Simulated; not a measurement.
Input:

Input:
```yaml
crystal:
  lattice:
    - [4.9848907789, 0.0, 0.0]
    - [0.0, 4.9848907789, 0.0]
    - [0.0, 0.0, 4.9848907789]
  atoms:
    - { symbol: Mo, position: [0.25, 0.0, 0.5] }
    - { symbol: Mo, position: [0.5, 0.75, 0.0] }
    - { symbol: Mo, position: [0.75, 0.0, 0.5] }
    - { symbol: Mo, position: [0.5, 0.25, 0.0] }
    - { symbol: Mo, position: [0.0, 0.5, 0.75] }
    - { symbol: Mo, position: [0.0, 0.5, 0.25] }
    - { symbol: Pt, position: [0.0, 0.0, 0.0] }
    - { symbol: Pt, position: [0.5, 0.5, 0.5] }
kpoints:
  mp_grid: { grid: [8, 8, 8] }
  band_path:
    path:
      - [[0.0, 0.0, 0.0], [0.0, 0.5, 0.0], [0.5, 0.5, 0.0], [0.0, 0.0, 0.0], [0.5, 0.5, 0.5], [0.0, 0.5, 0.0]]  # Γ-X-M-Γ-R-X
      - [[0.5, 0.5, 0.5], [0.5, 0.5, 0.0]]  # R-M
    npoints: 18
hamiltonian:
  xc: r2scan
  pseudopotentials: { kind: paw }
scf:
  n_extra_bands: 16
  convergence: { dr2_threshold: 0.0000000001 }
  occupations: { method: gaussian, width: 0.1 }
checkpoint: { write: metal.run }
output:
  forces: true
  stress: true
  eigenvalues: true
  cutoff_correction: 700 eV
  dos:
    e_range: [-15.0, 12.0]
    de: 0.05
    nscf_kmesh: { grid: [13, 13, 13] }
    projected: { site_lists: { cell: [Mo, Pt] } }
```

Output (shortened):

```
Pseudopotential: Mo, paw, valence charge 14
Pseudopotential: Pt, paw, valence charge 18
Functional definition: r2SCAN
Crystal: 8 atoms, lattice volume = 123.870 Å³
Basis set: ecut = 500 eV, 3119 PW (Γ), exchange–correlation on 160×160×160 points (64 copies of the dense FFT grid, shifted against one another)
Bands: 76, of which v1, the nominal top of the filled ones, is band 60 counted from 1 (59 counted from 0)
Symmetry: 48 space group operations
Space group: Pm-3n (ITA 223), of the structure as read, at distance tolerance 5.0e-5 Å
k-points: 35 of 512
SCF iter   1: F=—  HF=-54880.030810 eV  |F-HF|=—  |Δ(HF+E_count)|=         —  Δρ=1.88e-2  dr2=6.53e-1  dr2_τ=1.97e-1  ethr=1.77e-3  ⟨swp⟩=5.0  Hψ=8789  notcnv=0  defer=28
preconditioner: auto → Kerker (q_TF=auto, 2.714 Å⁻¹)
SCF iter   2: F=—  HF=-54879.964668 eV  |F-HF|=—  |Δ(HF+E_count)|=   6.61e-2  Δρ=5.38e-3  dr2=1.07e-2  dr2_τ=3.36e-2  ethr=5.44e-4  ⟨swp⟩=2.1  Hψ=3856  notcnv=0  defer=241
SCF iter   3: F=—  HF=-54879.970282 eV  |F-HF|=—  |Δ(HF+E_count)|=   5.61e-3  Δρ=3.07e-3  dr2=3.34e-3  dr2_τ=2.63e-4  ethr=8.96e-6  ⟨swp⟩=2.0  Hψ=2941  notcnv=0  defer=241
SCF iter   4: F=—  HF=-54879.971736 eV  |F-HF|=—  |Δ(HF+E_count)|=   1.45e-3  Δρ=5.33e-4  dr2=1.27e-4  dr2_τ=1.17e-5  ethr=2.78e-6  ⟨swp⟩=2.1  Hψ=3345  notcnv=0  defer=241
SCF iter   5: F=—  HF=-54879.971833 eV  |F-HF|=—  |Δ(HF+E_count)|=   9.63e-5  Δρ=9.94e-5  dr2=1.04e-5  dr2_τ=1.23e-6  ethr=1.06e-7  ⟨swp⟩=2.1  Hψ=4095  notcnv=0  defer=241
SCF iter   6: F=—  HF=-54879.971840 eV  |F-HF|=—  |Δ(HF+E_count)|=   7.57e-6  Δρ=1.60e-5  dr2=4.12e-7  dr2_τ=1.36e-7  ethr=8.65e-9  ⟨swp⟩=2.0  Hψ=3341  notcnv=0  defer=241
SCF iter   7: F=—  HF=-54879.971840 eV  |F-HF|=—  |Δ(HF+E_count)|=   6.57e-9  Δρ=3.86e-6  dr2=2.53e-8  dr2_τ=1.53e-9  ethr=3.43e-10  ⟨swp⟩=2.4  Hψ=3775  notcnv=0  defer=241
SCF iter   8: F=—  HF=-54879.971840 eV  |F-HF|=—  |Δ(HF+E_count)|=   2.57e-9  Δρ=6.80e-7  dr2=7.22e-10  dr2_τ=5.00e-11  ethr=2.11e-11  ⟨swp⟩=2.0  Hψ=3239  notcnv=0  defer=241
SCF iter   9: F=-54879.971840 eV  HF=-54879.971840 eV  |F-HF|=2.18e-11  |Δ(HF+E_count)|=  1.31e-10  Δρ=1.14e-7  dr2=1.19e-11  dr2_τ=2.64e-12  ethr=1.00e-12  ⟨swp⟩=8.4  Hψ=10030  notcnv=0
SCF 1 converged in 9 iterations: F = -54879.971840 eV  dr2 = 1.19e-11
NSCF: frozen V_eff on 110 k-points
NSCF: frozen V_eff on 84 k-points
SCF converged after 9 iterations
Free energy (F): -54879.971840 eV
Harris-Foulkes:  -54879.971840 eV  (|F-HF|=2.18e-11)
Internal energy: -54879.924190 eV  (E = F + TS)
E sigma→0 (E₀):  -54879.948015 eV
Entropy (-TS):   -0.047650 eV (-5.956 meV/atom)
Estimated correction to a cutoff of 700 eV: -0.021379 eV
Fermi energy:    21.545726 eV
--- Per-component energies (eV) ---
  E_band       = -728.550579
  E_kinetic    = 3917.040509
  E_local      = -7889.980115  (includes V_loc(G=0)·N_el)
  E_nonlocal   = 1253.434142
  E_hartree    = 2762.445493
  E_xc         = -1573.959849
  E_vxc        = -2217.593884  (∫ρ·V_xc dr)
  E_paw        = -38261.993559  (= ΣΔE_a)
  E_vpaw       = -1462.188954  (= ΣTr[D̂ρ^β])
  E_aug_tail   = 0.000313  (compensation charges beyond the density's cutoff)
  E_vtau       = 145.846447  (kinetic-family band-sum trace: ∫τ·v_τ [+ j·A + Jᵃ·Aᵃ] dr)
  E_ewald      = -15085.120911
  E_core_change = -1.790211  (= ΣΔE_core)
  E_smearing   = -0.047650  (= −TS)
  E_closure    = 0.000000  (closes the sum)
  Σ components = -54879.971840   (vs F -54879.971840, Δ=0.00e0)
  [band-id]    e_kinetic+e_local+e_nonlocal+2·e_hartree+e_vxc+e_vpaw+e_augmentation_tail+e_vtau = -728.550557   (vs E_band -728.550579, Δ=2.20e-5)
--- Forces (eV/Å), atoms counted from 1 ---
  atom   1  Mo     0.00000000     0.00000000     0.00000000
  atom   2  Mo     0.00000000     0.00000000     0.00000000
  atom   3  Mo     0.00000000     0.00000000     0.00000000
  atom   4  Mo     0.00000000     0.00000000     0.00000000
  atom   5  Mo     0.00000000     0.00000000     0.00000000
  atom   6  Mo     0.00000000     0.00000000     0.00000000
  atom   7  Pt     0.00000000     0.00000000     0.00000000
  atom   8  Pt     0.00000000     0.00000000     0.00000000
  max |Σ_I F_I| component: 1.16e-17 eV/Å
--- Stress (GPa, compression-positive) ---
        0.000016       0.000000       0.000000
        0.000000       0.000016       0.000000
        0.000000       0.000000       0.000016
  P = ⅓ Tr σ = 0.0000 GPa (0.000 kbar)
--- Band table (eV; the first three rows and the last of 35) ---
  k-point 0: bands = ["-79.5768", "-79.5768", "-41.5813", "-41.4833", "-41.4833", "-41.1915", "-41.1915", "-41.1915", "-33.1711", "-33.1711", "-33.1711", "-33.1704", "-33.1704", "-33.1704", "-15.9275", "-15.9275", "-15.7415", "-15.0254", "-15.0254", …
  k-point 1: bands = ["-79.5768", "-79.5768", "-41.5752", "-41.4863", "-41.4751", "-41.2039", "-41.1915", "-41.1915", "-33.1712", "-33.1712", "-33.1707", "-33.1705", "-33.1705", "-33.1701", "-15.9241", "-15.8885", "-15.7144", "-15.0237", "-15.0237", …
  k-point 2: bands = ["-79.5768", "-79.5768", "-41.5600", "-41.4947", "-41.4492", "-41.2390", "-41.1914", "-41.1914", "-33.1713", "-33.1713", "-33.1707", "-33.1707", "-33.1698", "-33.1693", "-15.9144", "-15.8550", "-15.5549", "-15.0196", "-15.0196", …
  k-point 34: bands = ["-79.5768", "-79.5768", "-41.3570", "-41.3570", "-41.3570", "-41.3570", "-41.3570", "-41.3570", "-33.1689", "-33.1689", "-33.1689", "-33.1689", "-33.1689", "-33.1689", "-14.9480", "-14.9480", "-14.9247", "-14.9247", "-14.9247", …
```

Cost: about 110 core-seconds (a rough figure) on shared cores.

The workflow started from an entry of the Crystallography Open Database (COD). Its standing as an ambient phase is unchecked. The cell was relaxed with r²SCAN under the symmetry of its start; its stability against distortions is not shown here. No spin polarisation was allowed. Spin–orbit coupling is left out wherever it is not named.

Potentials: the later of the program's two PAW sets.

The program is a plane-wave DFT code.
